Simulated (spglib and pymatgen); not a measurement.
## FeB structure problem

An unreduced description of a crystal follows.

```yaml
crystal:
  lattice:
    - [0.00000, 0.00000, 2.92077]
    - [2.90490, 0.00000, 2.92077]
    - [1.45245, 3.79190, 0.00000]
  atoms:
    - { symbol: B, position: [0.63202, 0.95837, 0.27285] }
    - { symbol: B, position: [0.99880, 0.09159, 0.00641] }
    - { symbol: Fe, position: [0.91964, 0.67075, 0.84809] }
    - { symbol: Fe, position: [0.71118, 0.37921, 0.43117] }
```

Task: Find the space group, the conventional cell and the occupied Wyckoff positions.

Result: Orthorhombic, point group mmm, Pearson symbol oS8; the primitive cell holds 4 atoms. Sites, in one of the equivalent choices of origin:

Space group Cmcm (No. 63); a = 2.905 Å, b = 7.584 Å, c = 2.921 Å, α = β = γ = 90.00°

```json
[
 {"atom": "Fe", "site": "4c", "symmetry": "m2m", "x": "0.0000", "y": "0.1458", "z": "0.7500"},
 {"atom": "B", "site": "4c", "symmetry": "m2m", "x": "0.0000", "y": "0.5666", "z": "0.2500"}
]
```

Coordinates from mp-1007881 of the Materials Project (computed, not measured). Worked out with spglib and pymatgen to 0.01 Å.
